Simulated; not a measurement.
### Question
Each is relaxed and computed with plane-wave PAW PBE. Which is the only metal?
A) Ge2W, Cmcm (Ge on 4c, Ge on 4c, W on 4c)
B) WS2, P6_3/mmc (W on 2c, S on 4f)
C) Te2W, R3m (W on 3a, Te on 3a, Te on 3a)
D) GeS, wurtzite

### Answer
A, Ge2W, Cmcm (Ge on 4c, Ge on 4c, W on 4c). Ge2W: metal; WS2: gap 1.63 eV (indirect); GeS: gap 1.00 eV (indirect); Te2W: gap 1.06 eV. Constructed cells (a structure type filled with these elements, in neither database checked): Ge2W, Cmcm (Ge on 4c, Ge on 4c, W on 4c); GeS, wurtzite (on relaxing it flattened strongly along c, to a = 4.62 and c = 5.58 Å, towards fivefold coordination, so its gap isn't that of ordinary tetrahedral wurtzite); Te2W, R3m (W on 3a, Te on 3a, Te on 3a). Relaxed far from the usual cell of the phase: WS2, P6_3/mmc (W on 2c, S on 4f). Weakly bound layers, chains or molecules computed without a dispersion correction, so cells and soft constants are ill determined: WS2, P6_3/mmc (W on 2c, S on 4f); Te2W, R3m (W on 3a, Te on 3a, Te on 3a). All cells were relaxed under the symmetry of their starts (and spin orders); stability against distortions was not tested throughout. Rows with no word on spin ran without spin polarisation. Scalar-relativistic: spin–orbit coupling is off unless named, which matters more the heavier the elements.

Potentials: the later of the program's two PAW sets.
